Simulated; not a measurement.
This guess for HfTeS is about to be relaxed.

```yaml
crystal:
  lattice:
    - [4.57872, 0.00000, 0.00000]
    - [-2.28936, 3.96529, 0.00000]
    - [0.00000, 0.00000, 8.22480]
  atoms:
    - { symbol: Hf, position: [0.00000, 0.00000, 0.49989] }
    - { symbol: Hf, position: [0.00000, 0.00000, 0.99989] }
    - { symbol: Te, position: [0.66667, 0.33333, 0.25952] }
    - { symbol: Te, position: [0.33333, 0.66667, 0.75952] }
    - { symbol: S, position: [0.33333, 0.66667, 0.23990] }
    - { symbol: S, position: [0.66667, 0.33333, 0.73990] }
```

Theory: DFT PBE, scalar-relativistic, plane waves, PAW. Cutoff 420 eV, Gaussian smearing, Γ-centred meshes. Cell and atoms relax first on a coarse mesh and then on a finer one. In between, the cell is made exact in the group found at 0.06 Å. In metals the finer mesh still leaves noise of several meV/atom or more. The steps can't lower the symmetry of their start. No spin polarisation.

A guess keeps its type if space group and coordination stay and the shape of the cell changes little (axis ratios within about 15 %, angles within 6°); the volume may change.

Problem. Does this structure survive the relaxation?

Solution. It doesn't keep its type. The symmetry stays P6_3mc (No. 186). The volume per atom grows by 30.9 %, from 24.9 to 32.6 Å³. The shortest distance goes from 2.65 Å (Te–S) to 2.55 Å (Hf–S). The ratio c/a of the conventional cell changes by a factor of 2.28. Counting neighbours within 15 % of an atom's shortest distance, the start has Hf 12, S 3, Te 3 and the end Hf 6, S 3, Te 3. In detail, at the end around Hf lie 3 S at 2.55 Å and 3 Te at 2.91 Å; Te is surrounded by 3 Hf at 2.91 Å; around S lie 3 Hf at 2.55 Å.

```
Hf Te S
1.0
     3.80728    0.00000    0.00000
    -1.90364    3.29720    0.00000
     0.00000    0.00000   15.57079
Hf Te S
2 2 2
Direct
  0.00000 0.00000 0.65340
  0.00000 0.00000 0.15340
  0.66667 0.33333 0.27560
  0.33333 0.66667 0.77560
  0.33333 0.66667 0.07031
  0.66667 0.33333 0.57031
```

The zero of energy is the elements' standard structures at the same level; no fitted shifts are applied.

Problem. At what energy does it end?

Solution. −1.19 eV/atom. A negative formation energy is needed for stability but isn't enough: competing phases decide.

The last run used a 12×12×4 mesh (in the run's order of axes) for its 6-atom cell and Gaussian smearing of 0.10 eV. Weakly bound directions are ill-defined at this level, which has no dispersion term. Spin–orbit coupling, which can matter for Hf and Te, is left out. The reference forms of S and Te are held partly by dispersion forces, which this level lacks. A structure relaxed within its symmetry needn't be a true minimum.

Wall-clock times with 6 atoms in the input, where recorded: PBE single point, 23 s; PBE cell relaxation (2 runs), 13 to 14 min each. They ran on one thread of Intel Xeon at 2.5 GHz (Skylake/Cascade Lake). Launch command: `dft run input.yaml --threads 1 --pin off --max-ram 2560MiB --backend cpu --events-out ev --progress --plain --runs-dir out`. Each time covers all that its run computed. The hosts were shared, and the program was a development build.
